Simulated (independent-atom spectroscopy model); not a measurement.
Calculated for a thin film: kinematic factor at the mean atomic weight, Rutherford cross section in the laboratory frame with L'Ecuyer screening, area = atoms × cross section. Energy loss, isotope splitting and nuclear resonances are left out, resolution is ideal, and atoms about as light as the ion give no peak. Conditions: 2 MeV ⁴He ions, scattering angle 170°.

Q: Every element of the compound shows at least one peak. Which elements are present, and in what ratio?

| energy (keV) | relative intensity |
| --- | --- |
| 856 | 77.7 |
| 995 | 34.1 |
| 1034 | 20.4 |
| 1504 | 100.0 |

In this model the signal per atom, relative to the largest, is 0.111 for the peak at 856, 0.171 for the peak at 995, 0.204 for the peak at 1034, 1.00 for the peak at 1504.

A: Na₂MgFeF₇. Assignments: 856 F, 995 Na, 1034 Mg, 1504 Fe. Intensity over signal per atom gives F 77.7/0.111 ≈ 700, Na 34.1/0.171 ≈ 200, Mg 20.4/0.204 ≈ 100, Fe 100.0/1.00 ≈ 100, in the ratio 7 : 2 : 1 : 1.
